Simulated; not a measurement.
# Zn3Ge and its competing phases

These are results of DFT PBE, scalar-relativistic, plane waves, PAW, not measurements. All cells share a 420 eV cutoff and Γ-centred k meshes spaced at most about 0.3 Å⁻¹ (about 0.25 or finer for metals, 2π included). No spin polarisation.

Formation energies are uncorrected and refer to the elements' standard structures at the same level.

All energies are static (0 K, no zero-point motion).

The competitors are the elements and 1 reference phase of this chemical system (from databases or known types: Zn2Ge), relaxed at the same level; other known phases may be missing.

The candidate was reached from: random cell.

```cif
data_structure
_symmetry_space_group_name_H-M 'P 1'
_symmetry_Int_Tables_number 1
_cell_length_a 5.1389
_cell_length_b 5.1389
_cell_length_c 2.7462
_cell_angle_alpha 90.000
_cell_angle_beta 90.000
_cell_angle_gamma 90.000
_cell_volume 72.52
loop_
_atom_site_label
_atom_site_type_symbol
_atom_site_fract_x
_atom_site_fract_y
_atom_site_fract_z
_atom_site_occupancy
Zn1 Zn 0.50000 0.00000 0.00000 1
Zn2 Zn 0.00000 0.50000 0.00000 1
Zn3 Zn 0.00000 0.00000 0.00000 1
Ge1 Ge 0.50000 0.50000 0.50000 1
```

Question: Into what would it decompose?

Answer: Its formation energy is 0.230 eV/atom. The lowest competing mixture at this composition is this:

```csv
phase,space group,source,share of atoms,ΔE_f (eV/atom)
Zn,-,element,0.7500,-0.0039
Ge,-,element,0.2500,-0.0031
```

The lowest database cells of Zn (-0.0039) and Ge (-0.0031) lie slightly below the reference, hence the non-zero entries.

The mixture lies at -0.004 eV/atom, and the candidate lies 0.23 eV/atom above it. The candidate matches no cell in the subsets of the Crystallography Open Database and the Materials Project at hand. The margin is far too high for a likely synthesis.
